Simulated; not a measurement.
An unnamed-code run. Input:

Unnamed-code input:
```yaml
crystal:
  lattice:
    - [5.1683116401, 0.0, 0.0]
    - [0.0, 5.1683116401, 0.0]
    - [0.0, 0.0, 5.1683116401]
  atoms:
    - { symbol: Ti, position: [0.25, 0.0, 0.5] }
    - { symbol: Ti, position: [0.5, 0.75, 0.0] }
    - { symbol: Ti, position: [0.75, 0.0, 0.5] }
    - { symbol: Ti, position: [0.5, 0.25, 0.0] }
    - { symbol: Ti, position: [0.0, 0.5, 0.75] }
    - { symbol: Ti, position: [0.0, 0.5, 0.25] }
    - { symbol: Hg, position: [0.0, 0.0, 0.0] }
    - { symbol: Hg, position: [0.5, 0.5, 0.5] }
kpoints:
  mp_grid: { grid: [8, 8, 8] }
  band_path:
    path:
      - [[0.0, 0.0, 0.0], [0.0, 0.5, 0.0], [0.5, 0.5, 0.0], [0.0, 0.0, 0.0], [0.5, 0.5, 0.5], [0.0, 0.5, 0.0]]  # Γ-X-M-Γ-R-X
      - [[0.5, 0.5, 0.5], [0.5, 0.5, 0.0]]  # R-M
    npoints: 18
hamiltonian:
  xc: r2scan
  pseudopotentials: { kind: paw }
scf:
  n_extra_bands: 16
  convergence: { dr2_threshold: 0.0000000001 }
  occupations: { method: gaussian, width: 0.1 }
checkpoint: { write: metal.run }
output:
  forces: true
  stress: true
  eigenvalues: true
  cutoff_correction: 700 eV
  dos:
    e_range: [-15.0, 12.0]
    de: 0.05
    nscf_kmesh: { grid: [12, 12, 12] }
    projected: { site_lists: { cell: [Hg, Ti] } }
```

Output (shortened):

```
Pseudopotentials: kind: paw
Pseudopotential: Ti, paw, valence charge 12
Pseudopotential: Hg, paw, valence charge 20
Functional definition: r2SCAN
Crystal: 8 atoms, lattice volume = 138.053 Å³
Basis set: ecut = 500 eV, 3431 PW (Γ), exchange–correlation on 160×160×160 points (64 copies of the dense FFT grid, shifted against one another)
Bands: 72, of which v1, the nominal top of the filled ones, is band 56 counted from 1 (55 counted from 0)
Symmetry: 48 space group operations
Space group: Pm-3n (ITA 223), of the structure as read, at distance tolerance 5.2e-5 Å
k-points: 35 of 512
PAW frozen core: Ti, regenerated for the run's functional
PAW frozen core: Hg, regenerated for the run's functional
Initial wavefunctions: pseudopotential atomic-orbital guess
Eigensolver: davidson
Functional: x = r2scan, c = r2scan; τ floored in thin density (d = 2e-4 eV/Å³)
SCF iter   1: F=—  HF=-42682.989459 eV  |F-HF|=—  |Δ(HF+E_count)|=         —  Δρ=1.61e-2  dr2=3.99e-1  dr2_τ=9.03e-2  ethr=1.77e-3  ⟨swp⟩=4.3  Hψ=7786  notcnv=0
all-band conjugate gradients solve this SCF's bands
preconditioner: auto → Kerker (q_TF=auto, 2.635 Å⁻¹)
SCF iter   2: F=—  HF=-42683.104141 eV  |F-HF|=—  |Δ(HF+E_count)|=   1.15e-1  Δρ=5.36e-3  dr2=4.10e-2  dr2_τ=4.89e-3  ethr=3.57e-4  ⟨swp⟩=2.1  Hψ=4426  notcnv=0  defer=311
SCF iter   3: F=—  HF=-42683.107174 eV  |F-HF|=—  |Δ(HF+E_count)|=   3.03e-3  Δρ=2.57e-3  dr2=6.05e-3  dr2_τ=5.36e-4  ethr=3.66e-5  ⟨swp⟩=2.0  Hψ=2852  notcnv=0  defer=311
SCF iter   4: F=—  HF=-42683.110814 eV  |F-HF|=—  |Δ(HF+E_count)|=   3.64e-3  Δρ=5.20e-4  dr2=2.93e-4  dr2_τ=2.76e-5  ethr=5.40e-6  ⟨swp⟩=2.8  Hψ=4021  notcnv=0  defer=311
SCF iter   5: F=—  HF=-42683.110987 eV  |F-HF|=—  |Δ(HF+E_count)|=   1.74e-4  Δρ=1.74e-4  dr2=3.51e-5  dr2_τ=1.08e-6  ethr=2.62e-7  ⟨swp⟩=2.0  Hψ=2935  notcnv=0  defer=311
SCF iter   6: F=—  HF=-42683.111022 eV  |F-HF|=—  |Δ(HF+E_count)|=   3.50e-5  Δρ=4.36e-5  dr2=1.62e-6  dr2_τ=1.41e-7  ethr=3.14e-8  ⟨swp⟩=2.0  Hψ=2956  notcnv=0  defer=311
SCF iter   7: F=—  HF=-42683.111023 eV  |F-HF|=—  |Δ(HF+E_count)|=   6.84e-7  Δρ=1.37e-5  dr2=2.99e-7  dr2_τ=1.53e-8  ethr=1.45e-9  ⟨swp⟩=2.0  Hψ=3152  notcnv=0  defer=311
SCF iter   8: F=—  HF=-42683.111023 eV  |F-HF|=—  |Δ(HF+E_count)|=   9.61e-8  Δρ=3.02e-6  dr2=1.33e-8  dr2_τ=4.29e-10  ethr=2.67e-10  ⟨swp⟩=2.0  Hψ=3058  notcnv=0  defer=311
SCF iter  10: F=-42683.111023 eV  HF=-42683.111023 eV  |F-HF|=2.18e-11  |Δ(HF+E_count)|=  3.71e-10  Δρ=2.16e-7  dr2=6.15e-11  dr2_τ=1.09e-12  ethr=1.00e-12  ⟨swp⟩=9.4  Hψ=9851  notcnv=0
SCF 1 converged in 10 iterations: F = -42683.111023 eV  dr2 = 6.15e-11
NSCF: frozen V_eff on 110 k-points
NSCF: frozen V_eff on 84 k-points
SCF converged after 10 iterations
Free energy (F): -42683.111023 eV
Harris-Foulkes:  -42683.111023 eV  (|F-HF|=2.18e-11)
Internal energy: -42683.081959 eV  (E = F + TS)
E sigma→0 (E₀):  -42683.096491 eV
Entropy (-TS):   -0.029064 eV (-3.633 meV/atom)
Estimated correction to a cutoff of 700 eV: -0.022985 eV
Fermi energy:    15.480438 eV
--- Per-component energies (eV) ---
  E_band       = -1692.872535
  E_kinetic    = 2846.653819
  E_local      = -9505.941307  (includes V_loc(G=0)·N_el)
  E_nonlocal   = 182.919091
  E_hartree    = 4032.397146
  E_xc         = -980.229545
  E_vxc        = -1387.116862  (∫ρ·V_xc dr)
  E_paw        = -26276.193220  (= ΣΔE_a)
  E_vpaw       = -1990.451944  (= ΣTr[D̂ρ^β])
  E_aug_tail   = 0.001260  (compensation charges beyond the density's cutoff)
  E_vtau       = 96.268865  (kinetic-family band-sum trace: ∫τ·v_τ [+ j·A + Jᵃ·Aᵃ] dr)
  E_ewald      = -12980.870604
  E_core_change = -1.818598  (= ΣΔE_core)
  E_smearing   = -0.029064  (= −TS)
  E_closure    =  0.000000  (closes the sum)
  Σ components = -42683.111023   (vs F -42683.111023, Δ=0.00e0)
  [band-id]    e_kinetic+e_local+e_nonlocal+2·e_hartree+e_vxc+e_vpaw+e_augmentation_tail+e_vtau = -1692.872787   (vs E_band -1692.872535, Δ=-2.52e-4)
--- Forces (eV/Å), atoms counted from 1 ---
  atom   1  Ti     0.00000000     0.00000000     0.00000000
  atom   2  Ti     0.00000000     0.00000000     0.00000000
  atom   3  Ti     0.00000000     0.00000000     0.00000000
  atom   4  Ti     0.00000000     0.00000000     0.00000000
  atom   5  Ti     0.00000000     0.00000000     0.00000000
  atom   6  Ti     0.00000000     0.00000000     0.00000000
  atom   7  Hg     0.00000000     0.00000000     0.00000000
  atom   8  Hg     0.00000000     0.00000000     0.00000000
  max |Σ_I F_I| component: 1.73e-17 eV/Å
--- Stress (GPa, compression-positive) ---
       -0.000311       0.000000       0.000000
        0.000000      -0.000311       0.000000
        0.000000       0.000000      -0.000311
  P = ⅓ Tr σ = -0.0003 GPa (-0.003 kbar)
  The stress holds the Pulay correction. Without it, at fixed plane waves, as pw.x and ABINIT print it: P = -0.1111 GPa
  The stress includes an estimate of the error left by incomplete SCF convergence (largest component 0.0001 GPa).
--- Band table (eV; the first three rows and the last of 35) ---
  k-point 0: bands = ["-102.7123", "-102.7122", "-50.4567", "-50.4567", "-50.4567", "-50.4565", "-50.4565", "-50.4565", "-43.6491", "-43.6031", "-43.6031", "-43.4651", "-43.4651", "-43.4651", "-19.2069", "-19.2069", "-19.1166", "-18.9699", "-18.9699", "-18.9699", "-18.7715", "-18.7715", "-18.7715", "-18.7609", "-18.7609", "-18.7609", "-18.7109", "-18.7109", "-18.7109", "-18.1734", "-18.1734", "-18.1734", "6.8945", "7.2637", "7.2637", "7.3875", "7.3875", "7.3875", "7.4493", "7.4493", "7.6395", "7.6395", "7.6395", "9.6255", "13.3952", "13.3952", "13.3952", "14.0434", "14.0434", "14.0434", "14.0625", "14.0625", "14.0625", "14.1187", "14.1187", "14.4821", "15.1339", "16.0426", "16.0426", "16.1507", "16.1507", "16.1507", "17.7882", "17.7882", "17.7882", "18.4207", "18.4207", "18.8309", "18.8309", "18.8309", "18.8586", "18.8586"]
  k-point 1: bands = ["-102.7123", "-102.7123", "-50.4567", "-50.4567", "-50.4567", "-50.4565", "-50.4565", "-50.4565", "-43.6461", "-43.6043", "-43.5991", "-43.4709", "-43.4651", "-43.4651", "-19.2057", "-19.1884", "-19.1039", "-18.9689", "-18.9689", "-18.9594", "-18.7844", "-18.7844", "-18.7692", "-18.7682", "-18.7462", "-18.7462", "-18.7136", "-18.7136", "-18.7132", "-18.2134", "-18.1735", "-18.1735", "6.9958", "7.2646", "7.2783", "7.3868", "7.3868", "7.3953", "7.4427", "7.4484", "7.6205", "7.6205", "7.6278", "9.5562", "13.1602", "13.4380", "13.4380", "13.6574", "13.9839", "14.0540", "14.0540", "14.1199", "14.1199", "14.3515", "14.4085", "14.6493", "15.1875", "16.0391", "16.0639", "16.1364", "16.1593", "16.1593", "17.7855", "17.7855", "17.8173", "18.3330", "18.3562", "18.7836", "18.7836", "18.8220", "18.8220", "18.8734"]
  k-point 2: bands = ["-102.7123", "-102.7123", "-50.4567", "-50.4567", "-50.4567", "-50.4566", "-50.4565", "-50.4565", "-43.6386", "-43.6080", "-43.5868", "-43.4873", "-43.4651", "-43.4651", "-19.2024", "-19.1753", "-19.0243", "-18.9666", "-18.9666", "-18.9321", "-18.7963", "-18.7963", "-18.7889", "-18.7627", "-18.7308", "-18.7308", "-18.7198", "-18.7191", "-18.7191", "-18.3263", "-18.1737", "-18.1737", "7.2555", "7.2707", "7.3240", "7.3853", "7.3853", "7.4183", "7.4431", "7.4511", "7.5755", "7.5755", "7.5956", "9.3259", "12.7191", "13.1569", "13.5166", "13.5166", "14.0793", "14.0793", "14.2768", "14.3144", "14.3144", "14.6497", "14.7037", "14.8090", "15.3373", "16.0227", "16.0827", "16.0984", "16.1348", "16.1348", "17.7915", "17.7915", "17.8050", "18.1726", "18.2241", "18.5825", "18.6762", "18.6762", "18.7751", "18.7751"]
  k-point 34: bands = ["-102.7123", "-102.7123", "-50.4567", "-50.4567", "-50.4567", "-50.4567", "-50.4567", "-50.4567", "-43.5421", "-43.5421", "-43.5421", "-43.5421", "-43.5421", "-43.5421", "-18.9306", "-18.9306", "-18.8308", "-18.8308", "-18.8308", "-18.8308", "-18.8308", "-18.8308", "-18.7434", "-18.7434", "-18.7434", "-18.7434", "-18.6591", "-18.6591", "-18.6591", "-18.6591", "-18.6591", "-18.6591", "7.3486", "7.3486", "7.3486", "7.3486", "7.3486", "7.3486", "7.4112", "7.4112", "7.4112", "7.4112", "9.3408", "9.3408", "13.0074", "13.0074", "13.0074", "13.0074", "13.0074", "13.0074", "15.2338", "15.2338", "15.2338", "15.2338", "15.2338", "15.2338", "16.4549", "16.4549", "16.4549", "16.4549", "16.4549", "16.4549", "16.9712", "16.9712", "16.9712", "16.9712", "17.9799", "17.9799", "17.9799", "17.9799", "17.9799", "17.9799"]
  band table: 72 of 72 bands, residual norms ≤ 1.0e-3 eV
```

Cost: about 100 core-seconds (a rough figure) on shared cores.

The workflow started from an entry of the Crystallography Open Database (COD), which files this formula under 2 space groups. Its standing as an ambient phase is unchecked. Symmetry was held in the r²SCAN relaxation; its stability against distortions is not shown here. No spin polarisation was allowed. Spin–orbit coupling is left out wherever it is not named.

Potentials: the later of the program's two PAW sets.

The unnamed code is a plane-wave DFT program.
